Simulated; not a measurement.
# Zn3Ag: distorted cells

These are results of an electronic-structure code, DFT PBEsol, scalar-relativistic, plane waves, PAW, not measurements.

Settings: cutoff 420 eV, Γ-centred mesh 18×18×6 on the computed 4-atom cell, Gaussian smearing of 0.10 eV; no spin polarisation.

Reference cell:

```xyz
4
Lattice="2.8470 0.0000 0.0000 -1.4235 2.4656 0.0000 0.0000 0.0000 8.5584" Properties=species:S:1:pos:R:3 pbc="T T T"
Zn    1.4235    0.8219    4.2792
Zn    0.0000    1.6437    2.1978
Zn    0.0000    1.6437    6.3606
Ag    1.4235    0.8219    0.0000
```

Each variant moves atoms of this cell by the vectors given, if any (Å), and then applies a symmetric strain (tensor components, Cartesian axes). The reference cell isn't relaxed at this level. Energies are per atom at zero smearing, counted from the lowest variant. Pressure is positive in compression.

1. strain (xx yy zz yz xz xy, %) 0.11 0.11 -5.89 0.00 0.00 0.00; moves: Zn2 (0.000, 0.000, 0.212); Zn3 (0.000, 0.000, -0.212)
2. strain (xx yy zz yz xz xy, %) -0.43 -0.43 5.57 0.00 0.00 0.00; moves: Zn2 (0.000, 0.000, -0.141); Zn3 (0.000, 0.000, 0.141)
3. strain (xx yy zz yz xz xy, %) -3.51 -3.51 5.49 0.00 0.00 0.00; moves: Zn2 (0.000, 0.000, 0.354); Zn3 (0.000, 0.000, -0.354)

```
result  ΔE (meV/atom) P (GPa) largest force (eV/Å)
     A          178.2     6.49                  2.29
     B            0.0    -4.43                  0.51
     C           71.9     7.60                  1.88
```

(1) Which variant gave which result?

Answers

(1) A is 3, B is 2, C is 1. The pressure falls as the cell grows: from the smallest volume to the largest the variants are 1, 3, 2.

Cost: 3 timed runs behind this (PBEsol single point; inputs of 4 atoms) took 52 to 54 s of wall time each, on one thread (processor not recorded). The program was a development build.
